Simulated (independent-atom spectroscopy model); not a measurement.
## Angle-resolved photoemission from 2 nm W on SrTiO₃

Calculated: angle-resolved photoelectron peak ratio of a uniform film on a substrate, with effective attenuation lengths from TPP-2M inelastic mean free paths (nominal band gaps) corrected for elastic scattering by the single-scattering albedo, Dirac-Hartree-Slater cross sections, magic-angle geometry in the dipole approximation. Angles are from the surface normal. Film W (19.2 g/cm³) on SrTiO₃ (5.12 g/cm³), photon energy 1486.7 eV, peaks W 4d5/2 (film) and O 1s (substrate).

Attenuation lengths: 1.27 nm for the film peak in the film, 1.04 nm for the substrate peak in the film and 1.58 nm in the substrate.

The ratio is R = R∞·[1 − exp(−d/(L_f cos θ))]/exp(−d/(L_s cos θ)), with L_f and L_s the first two lengths and R∞ = 3.310 the ratio of the bulk signals, which holds the third.

```tsv
emission angle (°)	film/substrate ratio
0	18.1
10	18.7
20	21.0
30	25.7
40	35.8
45	45.2
50	60.8
55	89.4
```
